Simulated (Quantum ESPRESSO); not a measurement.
NaSbF6, space group Fm-3m (No. 225):

```
NaF6Sb
1.0
    0.00000     4.13460     4.13460
    4.13460     0.00000     4.13460
    4.13460     4.13460     0.00000
Na Sb F
1 1 6
Direct
  0.50000   0.50000   0.50000
  0.00000   0.00000   0.00000
  0.77128   0.77128   0.22872
  0.22872   0.22872   0.77128
  0.22872   0.77128   0.77128
  0.77128   0.22872   0.22872
  0.77128   0.22872   0.77128
  0.22872   0.77128   0.22872
```
The cell comes from the Materials Project (a computed structure). It is NaSbF6 in Fm-3m; whether this form has been observed was not checked. Stability against distortions was not tested. Forces on the atoms reach 0.29 eV/Å at this level.

```json
[
 {"site": "Na", "Wyckoff letter": "b", "site symmetry": "m-3m"},
 {"site": "Sb", "Wyckoff letter": "a", "site symmetry": "m-3m"},
 {"site": "F", "Wyckoff letter": "e", "site symmetry": "4mm"}
]
```

Cores are frozen. Against all-electron runs on small test molecules, this scheme's |Vzz| missed by −6 to +4 % (−29 % in KF) on F.

### Question
Where does symmetry force the field gradient to vanish or to be axial, and what does a PBE PAW density (pw.x of a modified build of Quantum ESPRESSO, JTH datasets) with the all-electron reconstruction of Petrilli and co-workers give?

### Answer
```
site                                by symmetry  Vzz (a.u.)   η_Q
----  -----------------------------------------  ----------  ----
Na                        vanishes (cubic site)           0     –
Sb                        vanishes (cubic site)           0     –
F     axial, η = 0 (an axis of order 3 or more)       1.673  0.00
```
